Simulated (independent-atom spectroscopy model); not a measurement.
X-ray reflectivity of WO₃ / MoSe₂ / B₄C / IrO₂ / SiC

Model calculation of the specular X-ray reflectivity by Parratt recursion with Névot-Croce roughness and Henke factors; no beam divergence or background; θ is the grazing angle of incidence, not 2θ. Photon energy 17479.3 eV; layers from the top.

```
layer  density (g/cm³)  thickness (nm)  roughness of its top (nm)
  WO₃             6.35            1.82                       0.61
MoSe₂             6.44            32.5                       0.17
  B₄C             2.41            4.13                       0.29
 IrO₂            10.27            10.2                       0.55
  SiC             3.21       substrate                       0.47
```

```csv
θ (°),log₁₀ R
0.06,-0.02
0.07,-0.03
0.08,-0.03
0.09,-0.04
0.1,-0.04
0.11,-0.05
0.12,-0.06
0.13,-0.08
0.14,-0.10
0.15,-0.16
0.16,-0.40
0.17,-0.75
0.18,-0.67
0.19,-0.50
0.2,-1.26
0.21,-0.79
0.22,-0.65
0.23,-1.10
0.24,-1.69
0.25,-1.21
0.26,-1.32
0.27,-1.83
0.28,-2.75
0.29,-2.82
0.3,-1.80
0.31,-1.55
0.32,-1.73
0.33,-2.30
0.34,-2.00
0.35,-1.71
0.36,-1.83
0.37,-2.43
0.38,-2.88
0.39,-2.37
0.4,-2.43
0.41,-2.96
0.42,-3.41
0.43,-3.27
0.44,-3.85
0.45,-3.32
0.46,-2.83
0.47,-2.90
0.48,-3.69
0.49,-3.64
0.5,-2.96
0.51,-2.99
0.52,-3.68
0.53,-3.76
0.54,-3.06
0.55,-3.01
```

The reflectivity stays below one half from 0.16° on. Away from its ends the grid shows 10 minima deeper than 0.02 in log₁₀ R, and log₁₀ R is -3.0 at 0.55°.
